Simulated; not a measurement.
Task: NaCuO₂ in space group C2/m (No. 12; Na on 2c, Cu on 2a, O on 4i) is relaxed with the unnamed program at the PBEsol level (PAW). What lattice parameters of the conventional cell result?

Result: a = 6.486 Å, b = 2.736 Å, c = 6.058 Å, β = 120.7°.

Task: Give the free coordinates with the occupied sites.

Result: In one choice of origin and axes:

```csv
atom,site,symmetry,x,y,z
Na,2c,2/m,0.5000,0.5000,0.5000
Cu,2a,2/m,0.0000,0.0000,0.0000
O,4i,m,0.0746,0.5000,0.2288
```

Task: Is it a metal or does it have a gap at this level?

Result: A gap of 0.46 eV, indirect.

The first step of the workflow began from a Materials Project structure, measured or hypothetical; the Crystallography Open Database files this formula in space group No. 12, but the cells were not matched. Its standing as an ambient phase is unchecked. Symmetry was held in the PBEsol relaxation; its stability against distortions is not shown here. No spin polarisation was allowed. No Hubbard U is applied.

Potentials: the later of the program's two PAW sets.
